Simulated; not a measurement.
Stress against strain in ZnAu

```xyz
2
Lattice="3.1470 0.0000 0.0000 0.0000 3.1470 0.0000 0.0000 0.0000 3.1470" Properties=species:S:1:pos:R:3 pbc="T T T"
Zn    1.5735    1.5735    1.5735
Au    0.0000    0.0000    0.0000
```

Atom numbers follow the list: Zn1, Au2.

The cell is COD entry 1510322, as deposited and not checked against the literature; nothing was relaxed.

No spin–orbit coupling, which matters for the heavy atoms here.

Level of theory: DFT, PBEsol, all-electron LAPW, scalar-relativistic.

Numerical set-up: a Γ-centred 13×13×13 k mesh, Fermi–Dirac smearing of 0.05 eV, basis error target 0.5 meV/atom, no spin polarisation.

The strain is applied along the Cartesian axes of the cell as listed (the other components stay zero). Fractional coordinates are held (clamped ions).

σ is the change of stress from the unstrained cell, whose pressure is -2.39 GPa (positive in compression); in σ tension is positive, so slopes are stress–strain coefficients at that pressure. In a metal the k mesh adds noise.

Only quantities that a quadratic follows smoothly over the whole series are listed; rougher ones are left out.

```
εxx = εyy  σzz (GPa)  σxx (GPa)
  -0.0200      -6.18      -5.70
  -0.0100      -3.09      -2.59
   0.0000       0.00       0.00
   0.0200       4.83       4.46
```

(1) Fit the series and read off the stiffness at zero strain.

(2) One run, at εxx = εyy = 0.0100, is withheld. Predict its row.

Answers

(1) Least-squares fits y = p0 + p1 x + p2 x² to the rows give σzz (GPa): p1 = 276, p2 = -1500; σxx (GPa): p1 = 253, p2 = -1600. So 2 C12 = 276 GPa and C11 + C12 = 253 GPa.

(2) The fits give 2.54, 2.41; the run gave 2.70, 2.30.

Run times: 5 timed runs behind this (inputs of 2 atoms) needed 23 to 53 s of wall time each (median 46 s), on one thread of Intel Xeon 6975P-C (Granite Rapids). Launch command: `dft run input.yaml --threads 1 --pin off --max-ram 3072MiB --backend cpu --events-out ev --progress --plain --runs-dir out`. The hosts were shared with other jobs. The program was a development build.
